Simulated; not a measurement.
With PBEsol (plane waves, PAW), Ca3SnO in the anti-perovskite structure (Pm-3m) relaxes to a = 4.775 Å. Sn has 12 nearest neighbours from 3.38 Å (cuboctahedral); O has 6 nearest neighbours from 2.39 Å (octahedral). Against the elements it lies at -1.69 eV/atom, with no fitted shifts.

Electronic character: no gap, with almost no states at the Fermi level (zero-gap or semimetallic). HSE06 on the same cell gives 0.35 eV (a hybrid on a coarse mesh can open a false gap in a semimetal). Gap from PBEsol with spin–orbit coupling: about 0.05 eV on the mesh and path.

The bulk modulus is 59.8 GPa. The relaxed-ion elastic constants in GPa are C11 = 118, C12 = 30.5, C44 = 54.5. The elastic constants imply a Debye temperature near 421 K. Bader charges are Ca +1.28, Sn -2.32, O -1.51 e.

The workflow started from an entry of the Crystallography Open Database (COD). Whether it is the stable phase at ambient conditions was not checked. The PBEsol relaxation kept the symmetry of its start; its stability against distortions is not shown here. As this level gives no gap, shear constants depend on the k-mesh and smearing (Fermi–Dirac, 0.1 eV here). The references are the lowest solids computed at this level, not always the standard phases (solids in place of the gases). Scalar-relativistic: spin–orbit coupling is off unless named, which matters more the heavier the elements.

Potentials: the later of the program's two PAW sets.
